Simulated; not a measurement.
**From a trial cell to the properties of GdO in the zincblende structure**

**The experiment.** The Crystallography Open Database holds a cell as deposited of cubic GdO (space group F-43m), temperature not stated (1974): a = 5.400 Å, 19.68 Å³/atom.

Level of theory: DFT, PBE+U (U_eff = 6 eV on Gd 4f), scalar-relativistic, collinear spin; plane waves to 420 eV with PAW datasets, Γ-centred 10×10×10 mesh, 0.05 eV Gaussian smearing; PAW files: the program's generated set soft_2.

The start was a prototype's sites filled with these elements; the Crystallography Open Database holds the compound in this structure.

The start, 1 % over the database's volume:

```cif
data_structure
_symmetry_space_group_name_H-M 'P 1'
_symmetry_Int_Tables_number 1
_cell_length_a 3.8311
_cell_length_b 3.8311
_cell_length_c 3.8311
_cell_angle_alpha 60.000
_cell_angle_beta 60.000
_cell_angle_gamma 60.000
_cell_volume 39.76
loop_
_atom_site_label
_atom_site_type_symbol
_atom_site_fract_x
_atom_site_fract_y
_atom_site_fract_z
_atom_site_occupancy
Gd1 Gd 0.00000 0.00000 0.00000 1
O1 O 0.25000 0.25000 0.25000 1
```

Moments typed, the run going on from the state of an earlier one (μB, in the order of the atoms): 7.0, 0.0.

The steps in volume:

```
run  level    k-mesh        kind  V (Å³/atom)  P (GPa)  E − E(final) (meV/atom)  gap on the mesh (eV)  largest moment (μB)
  1  PBE+U  10×10×10  fixed cell        19.88     -1.1                      0.8                 metal                 7.02
  2  PBE+U  10×10×10  fixed cell        19.73     -0.4                      0.1                 metal                 7.02
  3  PBE+U  10×10×10  fixed cell        19.65      0.0                      0.0                 metal                 7.02
```

Cell and atoms are those of this level's equilibrium.

The final structure (symmetry read at 0.01 Å). The structure is cubic, space group F-43m (No. 216). Conventional cell: a = 5.397 Å, b = 5.397 Å, c = 5.397 Å, α = 90.00°, β = 90.00°, γ = 90.00°. Gd (site symmetry -43m) has 4 O at 2.34 Å as nearest neighbours. O (site symmetry -43m) is surrounded by 4 Gd at 2.34 Å. (Shells end 15 % past the nearest neighbour.)

- Of 4 converged starts of the open shells, 4 reached the lowest state found.
- Among 5 magnetic starts the lowest energy, to 0.5 meV/atom, came from: ferromagnetic; small parallel starting moments. The next state (antiferromagnetic, doubled cell, propagation vector (0, 0, 1/2)) lies 11.1 meV/atom higher.
- At the final geometry the gap, band path included, is zero (metallic) and the site spin moments are Gd 7.02 μB.
- The equation of state gives B0 = 100 GPa and B0′ = 4.2.

**Comparison.** The computed cell (5.397 Å, 19.65 Å³/atom) differs from the database's by −0.2 % in volume, about −0.1 % in length. Agreement this close is partly luck: the calculation is for a static lattice, the crystal has zero-point motion and thermal expansion, roughly 0.6 to 1.6 % in volume at 300 K (room temperature assumed) by Grüneisen's rule, γ·3k_BT/(B0·V0) with γ of 1 to 2.5.

Scalar-relativistic only: spin–orbit splittings of the heavy atoms' levels are missing. The run wasn't fully tested for a lower electronic state. Site moments are of spin, integrated over atomic spheres.

Run times: 19 of the runs behind this (inputs of 2 to 4 atoms) took 1.2 to 14 s of wall time each (median 3.9 s), on 2 threads of Intel Xeon 6975P-C (Granite Rapids). Launch command: `dft run input.yaml --threads 2 --pin off --max-ram 3072MiB --backend cpu --events-out ev --progress --plain --runs-dir out`. The hosts were shared, so the times are rough. The program was a development build.
